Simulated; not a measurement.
Cu (fcc (Cu type), Fm-3m) at seven volumes, DFT-PBEsol with PAW potentials, scaled uniformly. One row is withheld.

```
V (Å³/atom)  P (GPa)
-----------  -------
10.293         20.06
10.632             ?
10.971          5.52
11.311          0.00
11.650         -4.61
11.989         -8.46
12.329        -11.66
```

**Question.** Fit the shown pressures and predict the withheld one.

**Answer.** P = (3/2)B₀(x^(7/2) − x^(5/2))[1 + (3/4)(B′ − 4)(x − 1)] with x = (V₀/V)^(2/3). Least squares on the six rows gives V₀ = 11.311 Å³/atom, B₀ = 168 GPa, B′ = 5.02. At V = 10.632, x = 1.0421 and P = 12.15 GPa. The run itself gave 12.13 GPa.

The cell was relaxed with PBEsol under the symmetry of its start. No spin polarisation was allowed.

Potentials: the earlier of the program's two PAW sets. The files were generated under PBE; for other functionals the program regenerates the frozen cores, and for LDA and PBEsol the local potential too.
